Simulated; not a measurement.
CsPH2O4 in space group P2_1 (No. 4; Pearson symbol mP16) under volume change, DFT-PBEsol with PAW potentials, shape and atoms relaxed at each volume.

```csv
V (Å³/atom),E − E(relaxed) (meV/atom),P (GPa),gap on the k-mesh (eV)
13.225,[?],[?],[?]
13.661,3.9,1.52,5.52
14.097,0.9,0.71,5.40
14.533,0.0,0.00,5.28
14.969,[?],[?],[?]
15.405,3.0,-1.05,5.07
15.841,6.4,-1.44,4.97
```

Fill in the missing entries.


- 13.225, E − E(relaxed) (meV/atom): 9.3
- 13.225, P (GPa): 2.48
- 13.225, gap on the k-mesh (eV): 5.65
- 14.969, E − E(relaxed) (meV/atom): 0.8
- 14.969, P (GPa): -0.57
- 14.969, gap on the k-mesh (eV): 5.17

What does a third-order Birch–Murnaghan fit give for V₀, B₀ and B′?

V₀ = 14.54 Å³/atom, B₀ = 20.8 GPa, B′ = 4.9.

How does the gap respond to pressure near equilibrium?

dE_g/d ln V ≈ -3.8 eV, so dE_g/dP = −(dE_g/d ln V)/B₀ ≈ 180 meV/GPa (for the gap sampled on this mesh).

The first step of the workflow began from a Materials Project structure, measured or hypothetical; the Crystallography Open Database files this formula in space group No. 4, but the cells were not matched. Its standing as an ambient phase is unchecked. The cell was relaxed with PBEsol under the symmetry of its start; of distortions, only those at the zone centre were tested. Spin–orbit coupling is left out wherever it is not named.

Potentials: the later of the program's two PAW sets.
